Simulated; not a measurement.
Monolayer C (buckled pentagonal (penta-graphene)-type, P-42_1m in the vacuum cell, 6 atoms) under equal strain ε along x and y, atoms relaxed, the unnamed program at the PBE level (PAW). Strained cells keep the six atoms and the symmetry, so the layer's own buckling height relaxes but ripples longer than the cell cannot form; words on stability below refer to the unstrained layer.

```csv
ε (%),tension xx (N/m)
-4,-10.84
-2,?
0,0.00
2,4.75
4,9.03
```

**Question.** Fit the shown tensions and predict the withheld one.

**Answer.** A parabola gives σ = 0.00 + 248.4ε + (-568)ε² N/m, whose slope estimates C11 + C12. At ε = -0.02 that is -5.20 N/m. The run itself gave -5.21 N/m.

The layer was typed in or built on a layer type; whether it exists free-standing was not checked. The cell was relaxed with PBE under the symmetry of its start; its stability against distortions is not shown here.

Potentials: the later of the program's two PAW sets.
